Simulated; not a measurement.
A relaxed structure of Mg. Space group P6₃/mmc (No. 194), hcp (Mg type). These are r2SCAN (plane waves to 500 eV, PAW, scalar-relativistic) values and carry that method's errors.

```xyz
2
Lattice="3.1745 0.0000 0.0000 -1.5873 2.7492 0.0000 0.0000 0.0000 5.1851" Properties=species:S:1:pos:R:3 pbc="T T T"
Mg     0.0000     1.8328     1.2963
Mg     1.5873     0.9164     3.8888
```

| Quantity | Value |
|---|---|
| Volume per atom | 22.63 Å³ |
| Band gap | no gap (metallic) |
| Shortest distances | Mg–Mg 3.17 Å |
| k-mesh | 17×17×9 |

No spin polarisation in the result.

The start had no symmetry beyond inversion (P-1), so the hexagonal symmetry arose in the relaxation.

It was reached from a disturbed copy of a I4/mmm (No. 139) cell, against which it lies -0.03 eV/atom.
